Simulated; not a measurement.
## H3RuC, a known structure type with other elements, at an estimated volume

```xyz
10
Lattice="4.4303 0.0000 0.0000 -2.2152 3.8368 0.0000 -2.2152 1.2789 4.7866" Properties=species:S:1:pos:R:3 pbc="T T T"
Ru    0.0000    0.0000    0.0000
Ru    0.0000    2.5578    2.3933
C    -2.2152    3.8368    3.5899
C     2.2152    1.2789    1.1966
H    -0.9791    3.8368    3.5899
H    -0.6180    1.0705    3.5899
H     1.5971    2.7663    3.5899
H     0.9791    1.2789    1.1966
H     0.6180    4.0452    1.1966
H    -1.5971    2.3494    1.1966
```

The numbers come from plane-wave PAW DFT: r2SCAN, no spin polarisation, 500 eV, 7×7×7 Γ-centred k points, fermi-dirac occupations (width 0.1 eV). Nothing was relaxed.

Formation energy: 1.22 eV an atom against the elements' usual phases (free molecules for gases, crystals otherwise, with no correction for O₂ or N₂), so at this geometry it isn't bound against them. Relaxing would lower it.
Contacts: C–H at 1.24 Å: least valence density 1.31 e/Å³ and ELF 0.95 there. Ru–H at 2.01 Å: least valence density 0.34 e/Å³ and ELF 0.23 there. These are pseudo-fields; inside the PAW spheres they differ from the all-electron ones.
Electronic structure: It is a metal, with about 6.7 states/eV a cell as the mean within 0.25 eV of the Fermi level, mostly Ru d (82 %) and C p (13 %).
Stress: The pressure is -19.2 GPa (compression positive), so with the atoms held at these fractions the cell would first shrink; the forces are large, so a full relaxation may end otherwise. The principal stresses -23.3, -23.3, -10.9 GPa differ, so its shape would change too.

Origin: a known structure type with other elements, at an estimated volume, so it need not be a known compound. Caveats: many states at the Fermi level without spin polarisation, so a magnetic state may lie lower; atoms or cell far from equilibrium.

Timing: the run behind this (10 atoms in its input) needed 2.7 min on one thread (processor not recorded). The program was a development build.
